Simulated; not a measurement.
Input:

Input:
```yaml
crystal:
  lattice:
    - [2.4009208752, 1.3861723136, 11.5387065213]
    - [-2.4009208752, 1.3861723136, 11.5387065213]
    - [0.0, -2.7723446271, 11.5387065213]
  atoms:
    - { symbol: K, position: [0.0, 0.0, 0.0] }
    - { symbol: K, position: [0.7777727624, 0.7777727624, 0.7777727624] }
    - { symbol: K, position: [0.2222272376, 0.2222272376, 0.2222272376] }
kpoints:
  mp_grid: { grid: [10, 10, 10] }
hamiltonian:
  xc: r2scan
  pseudopotentials: { kind: paw }
scf:
  occupations: { method: gaussian, width: 0.1 }
relax:
  f_tol: 0.01
  max_steps: 60
  cell: { stress_tol: 0.004 }
output: { eigenvalues: true }
```

Output (shortened):

```
basis.fft_grid_basis auto: the FFT boxes are laid along the combinations [[1, 0, -1], [0, 1, -1], [0, 0, 1]] of the cell's own vectors, 4.802, 4.802 and 11.867 …
Pseudopotential: K, paw, valence charge 9
Functional definition: r2SCAN
Crystal: 3 atoms, lattice volume = 230.411 Å³
Basis set: ecut = 500 eV, 5815 PW (Γ), FFT grids on a1−a3, a2−a3, a3, exchange–correlation on 144×144×360 points (64 copies of the dense FFT grid, shifted against one another)
Bands: 18, of which v1, the nominal top of the filled ones, is band 14 counted from 1 (13 counted from 0)
Symmetry: 12 space group operations
Space group: R-3m (ITA 166), of the structure as read, at distance tolerance 6.1e-5 Å
k-points: 116 of 1000
SCF iter   1: F=—  HF=-4627.440410 eV  |F-HF|=—  |Δ(HF+E_count)|=         —  Δρ=2.19e-3  dr2=4.97e-3  dr2_τ=3.91e-4  ethr=1.77e-3  ⟨swp⟩=6.1  Hψ=10884  notcnv=0
preconditioner: auto → Kerker (q_TF=auto, 1.909 Å⁻¹)
SCF iter   2: F=—  HF=-4627.439845 eV  |F-HF|=—  |Δ(HF+E_count)|=   5.65e-4  Δρ=1.15e-3  dr2=1.75e-3  dr2_τ=4.75e-5  ethr=1.84e-5  ⟨swp⟩=2.9  Hψ=4895  notcnv=0  defer=14
SCF iter   3: F=—  HF=-4627.441522 eV  |F-HF|=—  |Δ(HF+E_count)|=   1.68e-3  Δρ=2.10e-4  dr2=3.05e-4  dr2_τ=1.94e-6  ethr=6.49e-6  ⟨swp⟩=2.7  Hψ=3610  notcnv=0  defer=14
SCF iter   4: F=—  HF=-4627.441546 eV  |F-HF|=—  |Δ(HF+E_count)|=   2.45e-5  Δρ=6.53e-5  dr2=1.24e-5  dr2_τ=2.62e-7  ethr=1.13e-6  ⟨swp⟩=2.9  Hψ=3333  notcnv=0  defer=14
SCF iter   5: F=—  HF=-4627.441610 eV  |F-HF|=—  |Δ(HF+E_count)|=   6.34e-5  Δρ=2.18e-5  dr2=3.26e-6  dr2_τ=7.16e-8  ethr=4.60e-8  ⟨swp⟩=2.0  Hψ=3266  notcnv=0  defer=14
SCF iter   6: F=—  HF=-4627.441608 eV  |F-HF|=—  |Δ(HF+E_count)|=   1.47e-6  Δρ=8.47e-6  dr2=3.95e-7  dr2_τ=1.00e-8  ethr=1.21e-8  ⟨swp⟩=2.0  Hψ=3207  notcnv=0  defer=14
SCF iter   7: F=-4627.441608 eV  HF=-4627.441608 eV  |F-HF|=2.42e-9  |Δ(HF+E_count)|=   6.02e-7  Δρ=1.85e-6  dr2=2.42e-8  dr2_τ=2.43e-10  ethr=3.70e-10  ⟨swp⟩=7.1  Hψ=9498  notcnv=0
SCF 1 converged in 7 iterations: F = -4627.441608 eV  dr2 = 2.42e-8
relax step   1: F+E_penalty+E_count = -4627.44160777 eV  Δ(F+E_penalty+E_count) = +0.000e0 eV  max|allowed force component| = 6.227e-5 eV/Å  Δτ_max = 0.0000 Å  P = +0.000 GPa  Ω = 230.411 Å³  (7 SCF iters, dr2 threshold 1.00e-7 eV, accepted)
Crystal: 3 atoms, lattice volume = 230.413 Å³
iter 1 solved again at ethr=9.52e-9 eV; its pass at ethr=3.10e-3 eV (dr2=2.57e-6 eV) is discarded
SCF iter   1: F=—  HF=-4627.441621 eV  |F-HF|=—  |Δ(HF+E_count)|=         —  Δρ=7.35e-6  dr2=9.54e-8  dr2_τ=7.20e-6  ethr=9.52e-9  ⟨swp⟩=3.2  Hψ=14168  notcnv=0
preconditioner: auto → Kerker (q_TF=auto, 1.909 Å⁻¹)
SCF iter   2: F=—  HF=-4627.441641 eV  |F-HF|=—  |Δ(HF+E_count)|=   2.02e-5  Δρ=2.74e-6  dr2=2.62e-8  dr2_τ=2.01e-9  ethr=3.53e-10  ⟨swp⟩=2.9  Hψ=3913  notcnv=0
SCF iter   3: F=—  HF=-4627.441641 eV  |F-HF|=—  |Δ(HF+E_count)|=   7.25e-8  Δρ=1.80e-6  dr2=1.48e-8  dr2_τ=1.16e-10  ethr=9.72e-11  ⟨swp⟩=2.0  Hψ=3635  notcnv=0
SCF iter   4: F=-4627.441641 eV  HF=-4627.441641 eV  |F-HF|=2.93e-9  |Δ(HF+E_count)|=   3.60e-9  Δρ=1.34e-6  dr2=1.60e-9  dr2_τ=2.11e-10  ethr=8.81e-12  ⟨swp⟩=3.1  Hψ=8884  notcnv=0
SCF 2 converged in 4 iterations: F = -4627.441641 eV  dr2 = 1.60e-9
relax step   2: F+E_penalty+E_count = -4627.44164094 eV  Δ(F+E_penalty+E_count) = -3.318e-5 eV  max|allowed force component| = 3.842e-5 eV/Å  Δτ_max = 0.0000 Å  P = +0.000 GPa  Ω = 230.413 Å³  energy of the carried Pulay correction = -7.797e-8 eV  (4 SCF …
Crystal: 3 atoms, lattice volume = 230.411 Å³
Basis set: ecut = 500 eV, 5821 PW (Γ), FFT grids on a1−a3, a2−a3, a3, exchange–correlation on 144×144×360 points (64 copies of the dense FFT grid, shifted against one another)
iter 1 solved again at ethr=6.72e-7 eV; its pass at ethr=3.10e-3 eV (dr2=1.82e-4 eV) is discarded
SCF iter   1: F=—  HF=-4627.440286 eV  |F-HF|=—  |Δ(HF+E_count)|=         —  Δρ=6.24e-5  dr2=7.95e-6  dr2_τ=4.97e-4  ethr=6.72e-7  ⟨swp⟩=3.2  Hψ=14192  notcnv=0
preconditioner: auto → Kerker (q_TF=auto, 1.909 Å⁻¹)
SCF iter   2: F=—  HF=-4627.441693 eV  |F-HF|=—  |Δ(HF+E_count)|=   1.41e-3  Δρ=2.28e-5  dr2=1.95e-6  dr2_τ=1.45e-7  ethr=2.94e-8  ⟨swp⟩=2.8  Hψ=3901  notcnv=0
SCF iter   3: F=—  HF=-4627.441772 eV  |F-HF|=—  |Δ(HF+E_count)|=   7.93e-5  Δρ=1.41e-5  dr2=1.12e-6  dr2_τ=4.42e-9  ethr=7.24e-9  ⟨swp⟩=2.0  Hψ=3675  notcnv=0
SCF iter   4: F=—  HF=-4627.441772 eV  |F-HF|=—  |Δ(HF+E_count)|=   4.13e-8  Δρ=1.36e-5  dr2=1.59e-7  dr2_τ=1.93e-8  ethr=4.15e-9  ⟨swp⟩=2.0  Hψ=3327  notcnv=0
SCF iter   5: F=—  HF=-4627.441773 eV  |F-HF|=—  |Δ(HF+E_count)|=   4.77e-7  Δρ=6.06e-6  dr2=4.44e-8  dr2_τ=4.76e-9  ethr=5.88e-10  ⟨swp⟩=2.6  Hψ=3633  notcnv=0
SCF iter   6: F=—  HF=-4627.441773 eV  |F-HF|=—  |Δ(HF+E_count)|=   5.01e-8  Δρ=2.97e-6  dr2=8.95e-9  dr2_τ=1.33e-9  ethr=1.64e-10  ⟨swp⟩=2.8  Hψ=3723  notcnv=0
SCF iter   7: F=-4627.441773 eV  HF=-4627.441773 eV  |F-HF|=3.00e-9  |Δ(HF+E_count)|=   2.09e-8  Δρ=1.14e-6  dr2=1.59e-9  dr2_τ=1.75e-10  ethr=7.00e-12  ⟨swp⟩=2.9  Hψ=8040  notcnv=0
SCF 3 converged in 7 iterations: F = -4627.441773 eV  dr2 = 1.59e-9
relax step   3: F+E_penalty+E_count = -4627.44177260 eV  Δ(F+E_penalty+E_count) = -1.317e-4 eV  max|allowed force component| = 1.250e-4 eV/Å  Δτ_max = 0.0001 Å  P =  0.000 GPa  Ω = 230.411 Å³  energy of the carried Pulay correction = -3.805e-7 eV  (7 SCF …
Crystal: 3 atoms, lattice volume = 230.411 Å³
iter 1 solved again at ethr=3.81e-9 eV; its pass at ethr=3.10e-3 eV (dr2=1.03e-6 eV) is discarded
SCF iter   1: F=—  HF=-4627.441773 eV  |F-HF|=—  |Δ(HF+E_count)|=         —  Δρ=4.32e-6  dr2=4.95e-9  dr2_τ=1.48e-8  ethr=3.81e-9  ⟨swp⟩=4.4  Hψ=18204  notcnv=0
preconditioner: auto → Kerker (q_TF=auto, 1.909 Å⁻¹)
SCF iter   2: F=—  HF=-4627.441773 eV  |F-HF|=—  |Δ(HF+E_count)|=   5.30e-7  Δρ=2.29e-6  dr2=1.81e-9  dr2_τ=1.40e-9  ethr=1.83e-11  ⟨swp⟩=2.0  Hψ=3699  notcnv=0
SCF iter   3: F=—  HF=-4627.441773 eV  |F-HF|=—  |Δ(HF+E_count)|=   1.50e-8  Δρ=1.60e-7  dr2=1.98e-10  dr2_τ=9.05e-12  ethr=6.71e-12  ⟨swp⟩=2.0  Hψ=3700  notcnv=0
SCF iter   4: F=—  HF=-4627.441773 eV  |F-HF|=—  |Δ(HF+E_count)|=  9.09e-12  Δρ=3.80e-8  dr2=7.39e-12  dr2_τ=9.57e-12  ethr=7.33e-13 (applied; sched 1.00e-12)  ⟨swp⟩=2.0  Hψ=3352  notcnv=0
SCF iter   5: F=—  HF=-4627.441773 eV  |F-HF|=—  |Δ(HF+E_count)|=  3.32e-10  Δρ=2.43e-8  dr2=4.08e-12  dr2_τ=4.26e-14  ethr=2.74e-14 (applied; sched 1.00e-12)  ⟨swp⟩=2.7  Hψ=3838  notcnv=0
SCF iter   6: F=—  HF=-4627.441773 eV  |F-HF|=—  |Δ(HF+E_count)|=  1.09e-11  Δρ=6.62e-9  dr2=2.79e-13  dr2_τ=1.02e-13  ethr=1.51e-14 (applied; sched 1.00e-12)  ⟨swp⟩=2.0  Hψ=3351  notcnv=0
SCF iter   7: F=-4627.441773 eV  HF=-4627.441773 eV  |F-HF|=1.82e-12  |Δ(HF+E_count)|=  9.09e-13  Δρ=1.87e-9  dr2=4.22e-14  dr2_τ=1.67e-15  ethr=1.00e-12  ⟨swp⟩=5.3  Hψ=8168  notcnv=0
SCF 4 converged in 7 iterations: F = -4627.441773 eV  dr2 = 4.22e-14
relax step   4: F+E_penalty+E_count = -4627.44177340 eV  Δ(F+E_penalty+E_count) = -7.923e-7 eV  max|allowed force component| = 1.229e-4 eV/Å  Δτ_max = 0.0000 Å  P =  0.000 GPa  Ω = 230.411 Å³  stress off target by 4.63e-4 GPa  SCF on the basis re-selected at …
basis re-selected at this cell: Δ(F+E_penalty+E_count) = -7.923e-7 eV, ΔP = +0.000 GPa vs the last step
the relaxation is at rest under the 12 symmetry operations that the run kept from its start: a minimum is not shown …
SCF converged after 7 iterations
Stability not checked: this state was not tested for a lower state beside it, because too few of the mixer's solves of this state at the end of the SCF gave a …
Free energy (F): -4627.441773 eV
Harris-Foulkes:  -4627.441773 eV  (|F-HF|=1.82e-12)
Internal energy: -4627.432052 eV  (E = F + TS)
E sigma→0 (E₀):  -4627.436913 eV
Entropy (-TS):   -0.009721 eV (-3.240 meV/atom)
Fermi energy:    1.627868 eV
--- Per-component energies (eV) ---
  E_band       = -453.397587
  E_kinetic    = 756.453947
  E_local      = -2290.898939  (includes V_loc(G=0)·N_el)
  E_nonlocal   = 38.283797
  E_hartree    = 818.350168
  E_xc         = -396.616433
  E_vxc        = -551.993364  (∫ρ·V_xc dr)
  E_paw        = -2363.679798  (= ΣΔE_a)
  E_vpaw       = -75.501257  (= ΣTr[D̂ρ^β])
  E_aug_tail   = -0.000007  (compensation charges beyond the density's cutoff)
  E_vtau       = 33.557901  (kinetic-family band-sum trace: ∫τ·v_τ [+ j·A + Jᵃ·Aᵃ] dr)
  E_ewald      = -1188.736232
  E_core_change = -0.588555  (= ΣΔE_core)
  E_smearing   = -0.009721  (= −TS)
  E_closure    =  0.000000  (closes the sum)
  Σ components = -4627.441773   (vs F -4627.441773, Δ=0.00e0)
  [band-id]    e_kinetic+e_local+e_nonlocal+2·e_hartree+e_vxc+e_vpaw+e_augmentation_tail+e_vtau = -453.397586   (vs E_band -453.397587, Δ=1.53e-6)
--- Forces (eV/Å), atoms counted from 1 ---
  atom   1  K      0.00000000     0.00000000     0.00000000
  atom   2  K      0.00000000     0.00000000    -0.00012287
  atom   3  K      0.00000000     0.00000000     0.00012287
  max |Σ_I F_I| component: 0.0 eV/Å
--- Stress (GPa, compression-positive) ---
       -0.000291       0.000000       0.000000
        0.000000      -0.000291       0.000000
        0.000000       0.000000       0.000463
  P = ⅓ Tr σ =  0.0000 GPa ( 0.000 kbar)
--- Band table (eV; the first three rows and the last of 116) ---
  k-point 0: bands = ["-31.9651", "-31.9626", "-31.9625", "-14.6871", "-14.6870", "-14.6468", "-14.6468", "-14.6467", "-14.6467", "-14.6403", "-14.6401", "-14.6401", "-0.6080", "0.6973", "0.6974", "3.8193", "3.8235", "6.0513"]
  k-point 1: bands = ["-31.9649", "-31.9625", "-31.9623", "-14.6880", "-14.6847", "-14.6511", "-14.6494", "-14.6482", "-14.6477", "-14.6446", "-14.6411", "-14.6408", "-0.4995", "0.7136", "0.8772", "3.7631", "3.9838", "5.6386"]
  k-point 2: bands = ["-31.9641", "-31.9622", "-31.9618", "-14.6874", "-14.6833", "-14.6612", "-14.6569", "-14.6553", "-14.6513", "-14.6506", "-14.6433", "-14.6426", "-0.1793", "0.9235", "1.2424", "3.8027", "4.1918", "4.8083"]
  k-point 115: bands = ["-31.9643", "-31.9643", "-31.9617", "-14.7024", "-14.6561", "-14.6560", "-14.6489", "-14.6489", "-14.6424", "-14.6424", "-14.6423", "-14.6423", "-0.2686", "-0.2685", "2.1264", "2.1510", "5.4298", "5.4492"]
--- Relaxed structure (3 steps of the walk, 3 accepted, 1 SCFs on fresh bases) ---
  F+E_penalty+E_count = -4627.44177340 eV   max|allowed force component| = 1.229e-4 eV/Å   (the final SCF, on the basis selected at the relaxed cell)
  cell:  # Å, volume = 230.4114 Å³
    - [2.3950046599164314, 1.3827565851299093, 11.595798185176813]
    - [-2.3950046599164314, 1.3827565851299093, 11.595798185176813]
    - [0.0, -2.765513170209573, 11.595798185182804]
  atoms:
    - { symbol: K, position: [0.0, 0.0, 0.0] }
    - { symbol: K, position: [0.7777765025096623, 0.7777765025096623, 0.7777765025096622] }
    - { symbol: K, position: [0.22222349749033754, 0.22222349749033754, 0.22222349749033757] }
```

Cost: very roughly 2.8 core-minutes on shared cores.

The workflow started from a Materials Project entry (that database holds measured and hypothetical structures alike); the Crystallography Open Database copy checked does not list it. It is not the phase usual at ambient conditions (space group No. 229). Symmetry was held in the r²SCAN relaxation; whether a distortion lowers the energy is not shown.

Potentials: the later of the program's two PAW sets.

The program is a plane-wave DFT code.
